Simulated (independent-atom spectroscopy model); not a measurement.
X-ray reflectivity of SiO₂ / SiC

Calculated: specular X-ray reflectivity by Parratt recursion with Névot-Croce roughness and Henke factors; no beam divergence or background; θ is the grazing angle of incidence, not 2θ. Photon energy 6930.3 eV; layers from the top.

```tsv
layer	density (g/cm³)	thickness (nm)	roughness of its top (nm)
SiO₂	2	2.73	0.35
SiC	3.21	substrate	0.25
```

```tsv
θ (°)	log₁₀ R
0.1	-0.01
0.15	-0.01
0.2	-0.02
0.25	-0.03
0.3	-0.11
0.35	-1.02
0.4	-1.48
0.45	-1.83
0.5	-2.14
0.55	-2.42
0.6	-2.69
0.65	-2.95
0.7	-3.22
0.75	-3.49
0.8	-3.77
0.85	-4.06
0.9	-4.35
0.95	-4.57
1	-4.67
1.05	-4.63
1.1	-4.55
1.15	-4.47
1.2	-4.40
1.25	-4.35
1.3	-4.32
1.35	-4.30
1.4	-4.29
1.45	-4.29
1.5	-4.30
1.55	-4.32
1.6	-4.35
1.65	-4.38
1.7	-4.41
1.75	-4.45
1.8	-4.50
1.85	-4.55
1.9	-4.61
1.95	-4.67
2	-4.73
2.05	-4.81
2.1	-4.88
2.15	-4.97
2.2	-5.06
2.25	-5.16
2.3	-5.26
2.35	-5.38
2.4	-5.50
2.45	-5.64
2.5	-5.80
2.55	-5.97
```

The reflectivity stays below one half from 0.35° on. Away from its ends the grid shows 1 minimum deeper than 0.02 in log₁₀ R, and log₁₀ R is -6.0 at 2.55°.
